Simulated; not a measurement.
A starting guess for LaC:

```
CELL_PARAMETERS angstrom
      0.00000     2.75920     2.75920
      2.75920     0.00000     2.75920
      2.75920     2.75920     0.00000
ATOMIC_POSITIONS crystal
  La 0.00000 0.00000 0.00000
  C  0.50000 0.50000 0.50000
```

Problem. What pressure does PBE in a plane-wave PAW code find here?

Solution. -3.6 GPa.

Problem. Cell and atoms are relaxed under the start's symmetry. What changes?

Solution. The volume shrinks by 5.0 % and the energy changes by -12 meV/atom; space group Fm-3m. Structure at the end of this first relaxation, on a coarse k-mesh:
```
CELL_PARAMETERS angstrom
      0.00000     2.71198     2.71198
      2.71198     0.00000     2.71198
      2.71198     2.71198     0.00000
ATOMIC_POSITIONS crystal
  La 0.00000 0.00000 0.00000
  C  0.50000 0.50000 0.50000
```

The start of the workflow was typed in or built on a structure type; neither database checked (COD, Materials Project) lists it. Whether it is the stable phase at ambient conditions was not checked. The cell was relaxed with PBE under the symmetry of its start; whether a distortion lowers the energy is not shown. Its formation energy is positive at this level, so the cell may be metastable or incomplete. Scalar-relativistic: spin–orbit coupling is off unless named, which matters more the heavier the elements.

Potentials: the later of the program's two PAW sets.
